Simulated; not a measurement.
HgO:
```cif
data_Hg4O4
_chemical_formula_sum 'Hg4 O4'
_space_group_name_H-M_alt 'P 1'
_space_group_IT_number 1
_cell_length_a 6.58147
_cell_length_b 5.38607
_cell_length_c 3.47691
_cell_angle_alpha 90.000
_cell_angle_beta 90.000
_cell_angle_gamma 90.000
loop_
_space_group_symop_operation_xyz
  'x, y, z'
loop_
_atom_site_label
_atom_site_type_symbol
_atom_site_fract_x
_atom_site_fract_y
_atom_site_fract_z
_atom_site_occupancy
Hg1 Hg 0.61448 0.75000 0.74976 1
Hg2 Hg 0.38552 0.25000 0.25024 1
Hg3 Hg 0.88552 0.25000 0.24976 1
Hg4 Hg 0.11448 0.75000 0.75024 1
O1 O 0.86380 0.75000 0.08518 1
O2 O 0.13620 0.25000 0.91482 1
O3 O 0.63620 0.25000 0.58518 1
O4 O 0.36380 0.75000 0.41482 1
```

Relaxed with LDA. LDA in a plane-wave PAW code gives a gap of 1.24 eV.

Q: What gap does HSE06 give on the same cell (PAW)?

A: 2.47 eV, 1.24 eV more. The hybrid was solved on a coarser mesh and at special points; its gap is the smallest among all of these.

```tsv
k	v1 LDA	c1 LDA	v1 HSE06	c1 HSE06
Γ	-0.95	1.29	-0.75	2.47
X	-0.97	2.52	…	…
Z	-0.93	3.96	-1.08	5.75
U	-1.29	3.12	…	…
Y	-0.10	1.84	…	…
S	-0.49	3.00	…	…
T	-0.16	3.95	-0.23	5.54
R	-0.68	3.45	-0.68	5.20
```

Q: Top valence (v1) and lowest conduction level (c1) in eV from each method's valence maximum (which need not be a listed point): supply the withheld HSE06 values.

A: 
- Y, v1 HSE06: -0.09
- Y, c1 HSE06: 3.28
- S, v1 HSE06: -0.45
- S, c1 HSE06: 4.59
- X, v1 HSE06: -1.12
- X, c1 HSE06: 4.08
- U, v1 HSE06: -1.34
- U, c1 HSE06: 4.91

Cost on shared cores: the LDA run (SCF on a 4×5×8 mesh, then bands and DOS) roughly 120 core-seconds, the HSE06 run (SCF on 3×3×5, then a few points) roughly 5 core-minutes; the tasks are unlike.

Space group Pnma. The first step of the workflow began from a Materials Project structure, measured or hypothetical; the Crystallography Open Database files this formula in space group No. 62, but the cells were not matched. Whether it is the stable phase at ambient conditions was not checked. The cell was relaxed with LDA under the symmetry of its start; its stability against distortions is not shown here. A crystal of weakly bound chains computed without a dispersion correction: the cell and the soft elastic constants depend strongly on that. Scalar-relativistic: spin–orbit coupling is off unless named, which matters more the heavier the elements.

Potentials: the later of the program's two PAW sets.
